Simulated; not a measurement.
Cl (molecular I2 type, Cmce) at seven volumes, r²SCAN (plane waves, PAW), shape and atoms relaxed at each. One row is withheld.

| V (Å³/atom) | P (GPa) | gap on the k-mesh (eV) |
|---|---|---|
| 25.430 | 0.93 | 2.59 |
| 26.269 | 0.56 | 2.60 |
| 27.107 | 0.24 | 2.61 |
| 27.946 | 0.00 | 2.63 |
| 28.784 | -0.18 | 2.65 |
| 29.622 | ? | ? |
| 30.461 | -0.42 | 2.71 |

Question: Fit the shown pressures and predict the withheld one.

Answer: P = (3/2)B₀(x^(7/2) − x^(5/2))[1 + (3/4)(B′ − 4)(x − 1)] with x = (V₀/V)^(2/3). Least squares on the six rows gives V₀ = 27.966 Å³/atom, B₀ = 6.9 GPa, B′ = 7.64. At V = 29.622, x = 0.9624 and P = -0.32 GPa. The run itself gave -0.31 GPa.

Question: Do the same for the gap.

Answer: A parabola in y = ln(V/V₀) gives E_g = 2.63 + (0.7)y + (3)y² eV; at y = 0.0575 that is 2.68 eV. The run gave 2.68 eV.

The r²SCAN relaxation kept the symmetry of its start. The substance is a gas or liquid at ambient conditions; this is its low-temperature solid. A crystal of weakly bound molecules computed without a dispersion correction: the cell and the soft elastic constants depend strongly on that.

Potentials: the later of the program's two PAW sets.
